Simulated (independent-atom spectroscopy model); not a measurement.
X-ray reflectivity of BaTiO₃ / LiNbO₃ / InP

Calculated: specular X-ray reflectivity by Parratt recursion with Névot-Croce roughness and Henke factors; no beam divergence or background; θ is the grazing angle of incidence, not 2θ. Photon energy 6930.3 eV; layers from the top.

```csv
layer,density (g/cm³),thickness (nm),roughness of its top (nm)
BaTiO₃,5.37,15.1,0.78
LiNbO₃,4.12,50.9,0.59
InP,4.81,substrate,0.76
```

(θ (°), log₁₀ R): (0.070, -0.02), (0.090, -0.03), (0.110, -0.04), (0.130, -0.05), (0.150, -0.06), (0.170, -0.07), (0.190, -0.08), (0.210, -0.09), (0.230, -0.10), (0.250, -0.12), (0.270, -0.14), (0.290, -0.17), (0.310, -0.21), (0.330, -0.30), (0.350, -0.42), (0.370, -0.51), (0.390, -0.69), (0.410, -0.80), (0.430, -1.04), (0.450, -1.22), (0.470, -1.40), (0.490, -1.68), (0.510, -1.72), (0.530, -1.82), (0.550, -1.92), (0.570, -1.84), (0.590, -1.89), (0.610, -1.99), (0.630, -1.98), (0.650, -2.03), (0.670, -2.20), (0.690, -2.30), (0.710, -2.34), (0.730, -2.53), (0.750, -2.74), (0.770, -2.74), (0.790, -2.81), (0.810, -2.98), (0.830, -2.91), (0.850, -2.83)

The reflectivity stays below one half from 0.35° on. Away from its ends the grid shows 2 minima deeper than 0.02 in log₁₀ R, and log₁₀ R is -2.8 at 0.85°. Above the critical angle this step would barely resolve the fastest fringes.
